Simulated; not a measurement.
A starting guess for SnMo2C:

```xyz
8
Lattice="3.0804 0.0000 0.0000 -1.5402 2.6677 0.0000 0.0000 0.0000 13.8079" Properties=species:S:1:pos:R:3 pbc="T T T"
Sn     0.0000     1.7785    10.3559
Sn     1.5402     0.8892     3.4520
Mo     0.0000     1.7785     1.1875
Mo     1.5402     0.8892     8.0914
Mo     1.5402     0.8892    12.6204
Mo     0.0000     1.7785     5.7164
C      0.0000     0.0000     0.0000
C      0.0000     0.0000     6.9039
```

What pressure and largest force component does the unnamed program at the r²SCAN level (PAW) find here?

4.1 GPa and 1.24 eV/Å.

Cell and atoms are relaxed under the start's symmetry. What changes?

The volume grows by 3.7 % and the energy changes by -41 meV/atom; space group P6_3/mmc. Structure at the end of this first relaxation, on a coarse k-mesh:
```xyz
8
Lattice="3.1820 0.0000 0.0000 -1.5910 2.7557 0.0000 0.0000 0.0000 13.4173" Properties=species:S:1:pos:R:3 pbc="T T T"
Sn     0.0000     1.8372    10.0630
Sn     1.5910     0.9186     3.3543
Mo     0.0000     1.8372     1.0885
Mo     1.5910     0.9186     7.7972
Mo     1.5910     0.9186    12.3288
Mo     0.0000     1.8372     5.6202
C      0.0000     0.0000     0.0000
C      0.0000     0.0000     6.7087
```

The start of the workflow was typed in or built on a structure type; neither database checked (COD, Materials Project) lists it. Its standing as an ambient phase is unchecked. Symmetry was held in the r²SCAN relaxation; its stability against distortions is not shown here. No spin polarisation was allowed. Spin–orbit coupling is left out wherever it is not named.

Potentials: the later of the program's two PAW sets.
